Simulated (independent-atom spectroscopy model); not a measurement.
# X-ray reflectivity of Ni / NbN / Au / B₄C / SiO₂

Simulated: specular X-ray reflectivity by Parratt recursion with Névot-Croce roughness and Henke factors; no beam divergence or background; θ is the grazing angle of incidence, not 2θ. Photon energy 8047.8 eV; layers from the top.

```
layer  density (g/cm³)  thickness (nm)  roughness of its top (nm)
   Ni             7.69            1.69                        0.2
  NbN             7.64            16.6                        0.1
   Au            18.94            2.91                       0.14
  B₄C              2.4            8.33                       0.93
 SiO₂              2.2       substrate                       0.49
```

(θ (°), log₁₀ R): (0.080, -0.01), (0.110, -0.01), (0.140, -0.01), (0.170, -0.02), (0.200, -0.02), (0.230, -0.02), (0.260, -0.03), (0.290, -0.04), (0.320, -0.05), (0.350, -0.08), (0.380, -0.17), (0.410, -0.58), (0.440, -1.27), (0.470, -0.55), (0.500, -0.60), (0.530, -0.98), (0.560, -1.66), (0.590, -1.23), (0.620, -0.97), (0.650, -0.98), (0.680, -1.18), (0.710, -1.60), (0.740, -1.95), (0.770, -1.67), (0.800, -1.46), (0.830, -1.44), (0.860, -1.59), (0.890, -1.91), (0.920, -2.38), (0.950, -2.44), (0.980, -2.13), (1.010, -1.99), (1.040, -2.01), (1.070, -2.18), (1.100, -2.54), (1.130, -3.17), (1.160, -3.29), (1.190, -2.82), (1.220, -2.62), (1.250, -2.59), (1.280, -2.71), (1.310, -2.98), (1.340, -3.52), (1.370, -4.95), (1.400, -3.89), (1.430, -3.36), (1.460, -3.15), (1.490, -3.11), (1.520, -3.18), (1.550, -3.40), (1.580, -3.84), (1.610, -5.06), (1.640, -4.41), (1.670, -3.71), (1.700, -3.44), (1.730, -3.35), (1.760, -3.40), (1.790, -3.61), (1.820, -4.06), (1.850, -5.14)

The reflectivity stays below one half from 0.41° on. Away from its ends the grid shows 7 minima deeper than 0.02 in log₁₀ R, and log₁₀ R is -5.1 at 1.85°.
